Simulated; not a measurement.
A geometry of TiCo away from equilibrium: step 12 of the relaxation of a generated trial cell of TiCo in the AFLOW prototype AB_hP4_186_b_b (B4, as in ZnS). These are PBEsol (plane waves to 420 eV, PAW, scalar-relativistic) values and carry that method's errors. Γ-centred k-mesh 11×11×6 on the run's cell (coarser than for final values), Fermi–Dirac smearing 0.05 eV.

```xyz
4
Lattice="3.8614 0.0000 0.0000 -1.9307 3.3441 0.0000 0.0000 0.0000 4.8216" Properties=species:S:1:pos:R:3:forces:R:3 pbc="T T T" free_energy=-15131.796 pressure_GPa=5.9
Ti     1.9307     1.1147     0.3018    0.0000    0.0000    0.0001
Ti     0.0000     2.2294     2.7126    0.0000    0.0000    0.0001
Co     1.9307     1.1147     2.7126    0.0000    0.0000   -0.0001
Co     0.0000     2.2294     0.3018    0.0000    0.0000   -0.0001
```

Positions in Å, forces in eV/Å, free energy of the cell in eV (comparable only within this code, potentials and settings). Largest force: all forces are below 0.005 eV/Å; the geometry lies 0.02 eV/atom above the end of its relaxation.

Spin-polarised start, with parallel moments on Co.

No spin polarisation in the result: the starting moments vanished. A magnetic state may lie lower.

The run could not lose the symmetry of its start, so the end can be a saddle point.

The end of the path is a generated cell of TiCo: the first start was made by placing the elements on the sites of a structure type, and the end was not matched to a known phase here, so it may be hypothetical. Known forms of TiCo include space group No. 221.
